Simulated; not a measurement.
# Two-dimensional Hf$_{2}$NS$_{2}$, first-principles data

Hf2NS2:
```yaml
crystal:
  lattice:
    - [3.41074, 0.00000, 0.00000]
    - [-1.70537, 2.95379, 0.00000]
    - [0.00000, 0.00000, 38.00000]
  atoms:
    - { symbol: S, position: [0.33333, 0.66667, 0.42538] }
    - { symbol: Hf, position: [0.66667, 0.33333, 0.46631] }
    - { symbol: N, position: [0.00000, 0.00000, 0.50000] }
    - { symbol: Hf, position: [0.33333, 0.66667, 0.53369] }
    - { symbol: S, position: [0.66667, 0.33333, 0.57462] }
```
Free-standing layer in the xy plane with vacuum along z and no interaction between images.

Method: PBE in a plane-wave PAW code. Lattice and atoms are relaxed at this level; other levels are named.

Structure:

```yaml
In-plane lattice: a = 3.411 Å
distance_between_the_outermost_nuclei: 5.67 Å
```

Electronic structure:

```yaml
electronic_character: metallic
work_function: 5.57 eV
Gap with spin–orbit coupling: none
```

Space group P-3m1 (M2XT2 MXene (fcc sites)-type). The layer was typed in or built on a layer type; whether it exists free-standing was not checked. The cell was relaxed with PBE under the symmetry of its start; its stability against distortions is not shown here. The workflow began spin-polarised and lost its moments. Spin–orbit coupling is left out wherever it is not named.

Potentials: the later of the program's two PAW sets.
